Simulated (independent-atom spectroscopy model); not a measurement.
# X-ray reflectivity of Si / CoSi₂ / AlN / Al₂O₃

Model calculation of the specular X-ray reflectivity by Parratt recursion with Névot-Croce roughness and Henke factors; no beam divergence or background; θ is the grazing angle of incidence, not 2θ. Photon energy 8047.8 eV; layers from the top.

```tsv
layer	density (g/cm³)	thickness (nm)	roughness of its top (nm)
Si	2.32	36.1	0.28
CoSi₂	4.93	18.9	0.47
AlN	2.85	7.88	0.21
Al₂O₃	3.95	substrate	0.99
```

(θ (°), log₁₀ R): (0.070, -0.01), (0.090, -0.01), (0.110, -0.01), (0.130, -0.01), (0.150, -0.02), (0.170, -0.02), (0.190, -0.03), (0.210, -0.05), (0.230, -0.15), (0.250, -0.49), (0.270, -0.19), (0.290, -0.49), (0.310, -0.59), (0.330, -0.50), (0.350, -0.99), (0.370, -3.48), (0.390, -2.45), (0.410, -2.00), (0.430, -1.34), (0.450, -1.45), (0.470, -2.22), (0.490, -2.45), (0.510, -2.10), (0.530, -2.21), (0.550, -2.35), (0.570, -2.55), (0.590, -3.23), (0.610, -3.74), (0.630, -2.62), (0.650, -2.31), (0.670, -2.37), (0.690, -2.94), (0.710, -3.59), (0.730, -2.82), (0.750, -2.84), (0.770, -3.30), (0.790, -3.12), (0.810, -3.03), (0.830, -3.70), (0.850, -3.36), (0.870, -2.79), (0.890, -2.78), (0.910, -3.28), (0.930, -5.55), (0.950, -3.70), (0.970, -3.69), (0.990, -3.88), (1.010, -3.46), (1.030, -3.34), (1.050, -3.69), (1.070, -4.85), (1.090, -3.69), (1.110, -3.35), (1.130, -3.44), (1.150, -3.97), (1.170, -5.59), (1.190, -4.25), (1.210, -4.18), (1.230, -4.31), (1.250, -3.90)

The reflectivity stays below one half from 0.29° on. Away from its ends the grid shows 13 minima deeper than 0.02 in log₁₀ R, and log₁₀ R is -3.9 at 1.25°. Above the critical angle this step would barely resolve the fastest fringes.
